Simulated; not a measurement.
MgTeO$_{4}$ in space group P2/c (No. 13; Mg on 2e, Te on 2f, O on 4g, O on 4g), PBE in a plane-wave PAW code, all energies at zero smearing, with the estimated change up to a 700 eV cutoff added, with one set of potentials and settings (totals compare only within such a set). Cell of 12 atoms (2 Mg, 2 Te, 8 O): -22346.038 eV.

```tsv
element	reference phase	E (eV/atom)
Mg	P6_3/mmc, 2 atoms in the cell	-1923.8026
Te	P3_221, 3 atoms in the cell	-6979.9590
O	C2/m, 4 atoms in the cell, spin-polarised	-565.0000
```

Formation energy per atom, worked out: (-22346.038 − 2×(-1923.8026) − 2×(-6979.9590) − 8×(-565.0000))/12 = -1.543 eV/atom (-149 kJ per mol of atoms), at 0 K, without zero-point energy or fitted corrections.

The first step of the workflow began from a Materials Project structure, measured or hypothetical; the Crystallography Open Database copy checked does not list it. Whether it is the stable phase at ambient conditions was not checked. The cell was relaxed with PBE under the symmetry of its start; whether a distortion lowers the energy is not shown. The references are the lowest solids computed at this level, not always the standard phases (solids in place of the gases). Scalar-relativistic: spin–orbit coupling is off unless named, which matters more the heavier the elements.

Potentials: the later of the program's two PAW sets.
